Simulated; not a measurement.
A starting guess for TiSi2:

```
CELL_PARAMETERS angstrom
      0.00000     4.13355     4.27525
      2.40000     0.00000     4.27525
      2.40000     4.13355     0.00000
ATOMIC_POSITIONS crystal
  Si 0.66350 0.33650 0.66350
  Si 0.33650 0.66350 0.33650
  Si 0.58650 0.91350 0.58650
  Si 0.91350 0.58650 0.91350
  Ti 0.00000 0.00000 0.00000
  Ti 0.25000 0.25000 0.25000
```

Q: What pressure and largest force component does the unnamed program at the r²SCAN level (PAW) find here?

A: -1.9 GPa and 0.06 eV/Å.

Q: Cell and atoms are relaxed under the start's symmetry. What changes?

A: The volume shrinks by 1.3 % and the energy changes by -1 meV/atom; space group Fddd. Structure at the end of this first relaxation, on a coarse k-mesh:
```
CELL_PARAMETERS angstrom
      0.00000     4.10485     4.26548
      2.39030     0.00000     4.26548
      2.39030     4.10485     0.00000
ATOMIC_POSITIONS crystal
  Si 0.66235 0.33765 0.66235
  Si 0.33765 0.66235 0.33765
  Si 0.58765 0.91235 0.58765
  Si 0.91235 0.58765 0.91235
  Ti 0.00000 0.00000 0.00000
  Ti 0.25000 0.25000 0.25000
```

Symmetry was held in the r²SCAN relaxation. No spin polarisation was allowed.

Potentials: the later of the program's two PAW sets.
